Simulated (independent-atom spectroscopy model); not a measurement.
Calculated for a thin film: kinematic factor at the mean atomic weight, Rutherford cross section in the laboratory frame with L'Ecuyer screening, area = atoms × cross section. Energy loss, isotope splitting and nuclear resonances are left out, resolution is ideal, and atoms about as light as the ion give no peak. Conditions: 2.3 MeV ⁴He ions, scattering angle 170°.

Q: Every element of the compound shows at least one peak. Which elements are present, and in what ratio?

| energy (keV) | relative intensity |
| --- | --- |
| 1301 | 3.8 |
| 1756 | 28.8 |
| 1938 | 100.0 |

In this model the signal per atom, relative to the largest, is 0.113 for the peak at 1301, 0.432 for the peak at 1756, 1.00 for the peak at 1938.

A: Nb₃Co₂Si. Assignments: 1301 Si, 1756 Co, 1938 Nb. Intensity over signal per atom gives Si 3.8/0.113 ≈ 33, Co 28.8/0.432 ≈ 67, Nb 100.0/1.00 ≈ 100, in the ratio 1 : 2 : 3.
